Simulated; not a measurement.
SiRu (P2_13), relaxed with r²SCAN (plane waves, PAW): a = b = c = 4.7047 Å, α = β = γ = 90.00°.

- gap (eV): 0.29
- ΔH_f (eV/atom): -0.66

Question: The same phase is relaxed and computed with PBE in the same code. What are the cell and these values now?

Answer: a = 4.736 Å, b = 4.736 Å, c = 4.736 Å, α = 90.00°, β = 90.00°, γ = 90.00°.

* **gap (eV)**: 0.22
* **ΔH_f (eV/atom)**: -0.64

All cells were relaxed under the symmetry of their starts (and spin orders); stability against distortions was not tested throughout. Rows with no word on spin ran without spin polarisation. Spin–orbit coupling is left out wherever it is not named.

Potentials: the later of the program's two PAW sets.

The program is a plane-wave DFT code.

Formation energies count from the lowest solids of the elements computed at the same level, not from gases.
